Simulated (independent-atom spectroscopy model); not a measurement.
Model calculation of the angle-resolved photoelectron peak ratio of a uniform film on a substrate, with effective attenuation lengths from TPP-2M inelastic mean free paths (nominal band gaps) corrected for elastic scattering by the single-scattering albedo, Dirac-Hartree-Slater cross sections, magic-angle geometry in the dipole approximation. Angles are from the surface normal. Film C (2.04 g/cm³) on InP (4.81 g/cm³), photon energy 1486.7 eV, peaks C 1s (film) and In 3d5/2 (substrate).

Attenuation lengths: 2.89 nm for the film peak in the film, 2.57 nm for the substrate peak in the film and 1.98 nm in the substrate.

**Question.** The model is R = R∞·[1 − exp(−d/(L_f cos θ))]/exp(−d/(L_s cos θ)), with L_f and L_s the lengths of the film and substrate peaks in the film, and R∞ = 0.5693 the ratio of the two bulk signals. How thick is the film?

| emission angle (°) | film/substrate ratio |
| --- | --- |
| 0 | 0.243 |
| 10 | 0.247 |
| 20 | 0.262 |
| 30 | 0.290 |
| 40 | 0.340 |
| 45 | 0.377 |
| 50 | 0.429 |
| 55 | 0.502 |

**Answer.** d = 0.99 nm. At normal emission 1 − exp(−d/L_f) = 0.290 and exp(−d/L_s) = 0.680, which gives R ≈ 0.243.
